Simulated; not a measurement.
**Calculated with an electronic-structure code: K2NaCl6, settings compared**

Launch command:

```bash
dft run input.yaml --threads 1 --pin off --max-ram 2560MiB --backend cpu --events-out ev --progress --plain --runs-dir out
```

Input:

```yaml
crystal:
  lattice:
    - [0.0, 4.914165, 4.914165]
    - [4.914165, 0.0, 4.914165]
    - [4.914165, 4.914165, 0.0]
  atoms:
    - { symbol: K, position: [0.25, 0.25, 0.25] }
    - { symbol: K, position: [0.75, 0.75, 0.75] }
    - { symbol: Cl, position: [0.76, 0.24, 0.24] }
    - { symbol: Cl, position: [0.24, 0.76, 0.24] }
    - { symbol: Cl, position: [0.24, 0.76, 0.76] }
    - { symbol: Cl, position: [0.76, 0.24, 0.76] }
    - { symbol: Cl, position: [0.24, 0.24, 0.76] }
    - { symbol: Cl, position: [0.76, 0.76, 0.24] }
    - { symbol: Na, position: [0.0, 0.0, 0.0] }
  symmetry: { tolerance: 0.0003 }
kpoints:
  mp_grid: { grid: [3, 3, 3], shift: [0, 0, 0] }
magnetization:
  spin_polarized: false
scf:
  occupations: { method: cold, width: 0.011 }
hamiltonian:
  pseudopotentials: { kind: paw }
  xc: pbe
basis:
  ecutwfc: 420
output:
  forces: true
  stress: true
  eigenvalues: true
```

Origin of the cell: a known structure type with other elements, at an estimated volume, so it need not be a known compound.

Output of this run (shortened):

```
SCF iter   1: F=—  HF=-11045.977554 eV  Δρ=3.42e-3  dr2=1.75e-2  defer=1
SCF iter   2: F=—  HF=-11045.973054 eV  S|Δr|=    0.00e0  Δρ=1.89e-3  dr2=5.12e-3  defer=17
SCF iter   3: F=—  HF=-11045.972701 eV  S|Δr|=    0.00e0  Δρ=5.95e-4  dr2=1.22e-3  defer=17
SCF iter   4: F=—  HF=-11045.972820 eV  S|Δr|=    0.00e0  Δρ=5.10e-4  dr2=1.10e-3  defer=13
SCF iter   5: F=—  HF=-11045.972741 eV  S|Δr|=    0.00e0  Δρ=3.84e-4  dr2=5.38e-4  defer=13
SCF iter   6: F=—  HF=-11045.972847 eV  S|Δr|=    0.00e0  Δρ=1.80e-4  dr2=8.36e-5  defer=13
SCF iter   7: F=—  HF=-11045.972833 eV  S|Δr|=    0.00e0  Δρ=6.19e-5  dr2=1.40e-5  defer=13
SCF iter   8: F=—  HF=-11045.972833 eV  S|Δr|=    0.00e0  Δρ=1.58e-5  dr2=8.06e-7  defer=17
SCF iter   9: F=—  HF=-11045.972834 eV  S|Δr|=    0.00e0  Δρ=6.05e-6  dr2=2.12e-7  defer=17
SCF iter  10: F=-11045.972834 eV  HF=-11045.972834 eV  S|Δr|=    0.00e0  Δρ=3.53e-6  dr2=5.30e-8
SCF 1 converged in 10 iterations: F = -11045.972834 eV  dr2 = 5.30e-8
SCF converged after 10 iterations
Stability not checked: this state was not tested for a lower state beside it, because cold or Methfessel-Paxton smearing, or corrected tetrahedra, fill the levels in a way that the test cannot read (fill_not_monotonic; […]
Free energy (F): -11045.972834 eV
Harris-Foulkes:  -11045.972834 eV  (|F-HF|=6.13e-9)
Internal energy: -11045.969341 eV  (E = F + TS)
E sigma→0 (E₀):  -11045.971670 eV
Entropy (-TS):   -0.003493 eV (-0.388 meV/atom)
Fermi energy:    1.332167 eV
--- Per-component energies (eV) ---
  E_band       = -562.563596
  E_kinetic    = 1594.786957
  E_local      = -4204.968394  (includes V_loc(G=0)·N_el)
  E_nonlocal   = 313.418350
  E_hartree    = 1459.642159
  E_xc         = -949.954495
  E_vxc        = -1108.914827  (∫ρ·V_xc dr)
  E_paw        = -5781.024452  (= ΣΔE_a)
  E_vpaw       = -76.169359  (= ΣTr[D̂ρ^β])
  E_aug_tail   = 0.000469  (compensation charges beyond the density's cutoff)
  E_ewald      = -3477.869935
  E_smearing   = -0.003493  (= −TS)
  Σ components = -11045.972834   (vs F -11045.972834, Δ=0.00e0)
--- Forces (eV/Å), atoms counted from 1 ---
  atom   1  K     -0.000000     0.000000    -0.000000
  atom   2  K     -0.000000     0.000000     0.000000
[… 2 lines left out …]
  atom   5  Cl    -1.599723    -0.000000    -0.000000
  atom   6  Cl     0.000000    -1.599723     0.000000
  atom   7  Cl    -0.000000     0.000000     1.599723
  atom   8  Cl    -0.000000     0.000000    -1.599723
  atom   9  Na    -0.000000     0.000000     0.000000
  max |Σ_I F_I| component: 6.66e-16 eV/Å
--- Stress (GPa, compression-positive) ---
        3.930890      -0.000000       0.000000
       -0.000000       3.930890       0.000000
       -0.000000      -0.000000       3.930890
  P = ⅓ Tr σ = 3.9309 GPa (39.309 kbar)
```

The same input was run again with these changes:

1. `scf.lower_state_search` default → standard
2. `scf.lower_state_search` default → "off"; `accuracy` default → low
3. `kpoints.mp_grid.shift` [0, 0, 0] → [0.5, 0.5, 0.5]
4. `scf.occupations` misspelt as occupationss; `scf.max_iter` default → 50

| run | end | SCF iterations | P (GPa) | max force component (eV/Å) | gap on mesh (eV) | moment (μB) | ΔE(σ→0) (meV/atom) |
| --- | --- | --- | --- | --- | --- | --- | --- |
| base | converged | 10 | 3.93 | 1.600 | – | – | 0 |
| 1 | converged | 10 | 3.93 | 1.600 | – | – | 0.00 |
| 2 | converged | 10 | 3.93 | 1.600 | – | – | 0.00 |
| 3 | converged | 11 | 4.01 | 1.570 | – | – | 7.04 |
| 4 | input refused | 0 | – | – | – | – | – |

Energies are compared only where functional, datasets, charge and starting cell are the same.

Caveats of the base run: no moments, though an odd count or open d shells may carry them; the k mesh is coarse if the cell is a metal.

Run 3: the k mesh keeps only part of the crystal's symmetry.

The base run took 2 s of wall time on 1 CPU thread(s) of a shared host, from the program's own first density.
